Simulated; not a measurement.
# AuCu3-type PaCu3

Level of theory: DFT, PBEsol, scalar-relativistic, collinear spin; plane waves to 420 eV with PAW datasets, Γ-centred 8×8×8 mesh, 0.05 eV Gaussian smearing. The datasets are the program's generated set soft_2.

```
CELL_PARAMETERS angstrom
4.03803 0.00000 0.00000
0.00000 4.03803 0.00000
0.00000 0.00000 4.03803
ATOMIC_POSITIONS crystal
Pa 0.00000 0.00000 0.00000
Cu 0.00000 0.50000 0.50000
Cu 0.50000 0.50000 0.00000
Cu 0.50000 0.00000 0.50000
```

The cell came from substitution into a structure type; no database entry of this phase was matched, which doesn't show that none exists.

Magnetic state: non-magnetic, site spin moments none.

Path: Γ–X–M–Γ–R–X | R–M, with Γ = (0.000, 0.000, 0.000), X = (0.000, 0.500, 0.000), M = (0.500, 0.500, 0.000), R = (0.500, 0.500, 0.500) in reciprocal vectors of the calculation's cell.

Problem. Is it a metal or an insulator, and if it has a gap, where are the band edges on this path?

Solution. A metal: bands cross the Fermi level.

Bands as a text map, energy in eV from the Fermi level (dashes), each leg drawn with the same width, + spin up, o spin down, # both:
```
  4.86 |                # ###          +        #    
  4.57 | #         ##o o##  # #         #        ##o 
  4.29 |########o##  +#+ ## o#   #       ###      #+#
  4.00 |      ###          #+              #         
  3.71 |     #             #              #          
  3.43 |##  #    #          ##         #         #   
  3.14 | ###                  #                      
  2.86 |          #       # #     #                  
  2.57 |  #                   ##         #      #    
  2.29 |           o     # #        #o#     ## #     
  2.00 |   #       +      o#       # ##      ###     
  1.71 |    #       #   # +    ##  ###  #   ### #    
  1.43 |               # ##      o#   ##      #  #   
  1.14 |     ##      #####      #+o   ###      #  ###
  0.86 |    ###############     ###   ######   o#####
  0.57 |#############################################
  0.29 |############     #########################   
  0.00 |##########--------#######--#-##+####--##-----
 -0.29 | #      # ##    ##  # #    #  ##  #   ##     
 -0.57 |         ##### #  o#   ##    #   #           
 -0.86 |  #         +#####+#   # ########   #########
 -1.14 |   #                          #         #    
 -1.43 |                                             
 -1.71 |    #             #     ##     #         #   
 -2.00 |                            #       ##       
 -2.29 |#########        #  ###      #    ##  #   #  
 -2.57 |  ##  #  ####  ###### ############  #####    
 -2.86 |###########################   ######   ######
        Γ      X      M      Γ      R      XR       M
```

These numbers lack spin–orbit coupling. The run wasn't fully tested for a lower electronic state. A displaced or strained copy of the relaxed cell lay 4.9 meV/atom lower, so the structure isn't a true minimum at this level, unless the mesh, which matters in a metal, makes it so.

Of two timed runs behind this (inputs of 4 atoms), the shorter needed 20 s of wall time and the longer 32 s, on 4 threads (processor not recorded). For example: PBEsol single point, 32 s. The program was a development build.
